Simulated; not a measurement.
Ti3AlC (anti-perovskite, space group No. 221) under volume change, PBE in a plane-wave PAW code, scaled uniformly.

```tsv
V (Å³/atom)	E − E(relaxed) (meV/atom)	P (GPa)
13.279	…	…
13.717	27.8	10.73
14.155	6.6	4.96
14.593	0.0	0.00
15.031	…	…
15.468	22.7	-7.92
15.906	48.8	-11.07
```

Question: What belongs in the gaps?

Answer: 
- 15.031, E − E(relaxed) (meV/atom): 6.0
- 15.031, P (GPa): -4.26
- 13.279, E − E(relaxed) (meV/atom): 66.1
- 13.279, P (GPa): 17.44

Question: What does a third-order Birch–Murnaghan fit give for V₀, B₀ and B′?

Answer: V₀ = 14.59 Å³/atom, B₀ = 153 GPa, B′ = 4.0.

Space group Pm-3m (anti-perovskite). The workflow started from a Materials Project entry (that database holds measured and hypothetical structures alike); the Crystallography Open Database copy checked does not list it. Whether it is the stable phase at ambient conditions was not checked. Symmetry was held in the PBE relaxation; of distortions, only those at the zone centre were tested. The run is not spin-polarised.

Potentials: the later of the program's two PAW sets.
